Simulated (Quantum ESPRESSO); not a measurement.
## How field gradients follow strain in ZrZnF$_{6}$ (Fm-3m)

```
CELL_PARAMETERS angstrom
      0.00000     4.02890     4.02890
      4.02890     0.00000     4.02890
      4.02890     4.02890     0.00000
ATOMIC_POSITIONS crystal
  Zr 0.00000 0.00000 0.00000
  Zn 0.50000 0.50000 0.50000
  F  0.75068 0.24932 0.24932
  F  0.24932 0.75068 0.75068
  F  0.24932 0.75068 0.24932
  F  0.75068 0.24932 0.75068
  F  0.24932 0.24932 0.75068
  F  0.75068 0.75068 0.24932
```
The cell was made here from a computed Materials Project entry: atoms relaxed in the unchanged cell (PBE without dispersion, pw.x of a modified build of Quantum ESPRESSO, symmetry kept). The parent is ZrZnF6 in Fm-3m; whether this form has been observed was not checked. Stability against distortions was not tested. The run has no spin polarisation.

The last row's change in full: strained by +2 % along the cube axis and by -1 % across it, atoms relaxed (PBE, pw.x of Quantum ESPRESSO); the other rows go along the same path.

Method: field gradients by the PAW reconstruction of the field gradient on a scalar-relativistic PBE ground state (Quantum ESPRESSO, JTH datasets), 22.5 Ha, k-mesh 5×5×5 through Γ. Values are those of the named site's first atom. Cores are frozen. Against all-electron runs on small test molecules, this scheme's |Vzz| missed by +4 % on Zn, −6 to +4 % (−29 % in KF) on F. Zr had no test against all-electron runs. The structure is static (0 K, no zero-point motion).

Unchanged cell: Vzz Zr (a.u.) = 0.000, Vzz Zn (a.u.) = 0.000, Vzz F1 (a.u.) = 0.820, Vzz F2 (a.u.) = 0.820.

Problem. How do these values move along the path (axial strain (%): -2, +2)?

Solution. 
```tsv
axial strain (%)	Vzz Zr (a.u.)	Vzz Zn (a.u.)	Vzz F1 (a.u.)	Vzz F2 (a.u.)
-2	-0.114	-0.313	0.800	0.849
0	0.000	0.000	0.820	0.820
+2	0.083	0.311	0.833	0.781
```

As single numbers, gradients under 0.02 a.u. lie near what cutoff and mesh leave (some 0.003 a.u. in our sweeps); these rows share cutoff and mesh counts, so their differences are steadier.
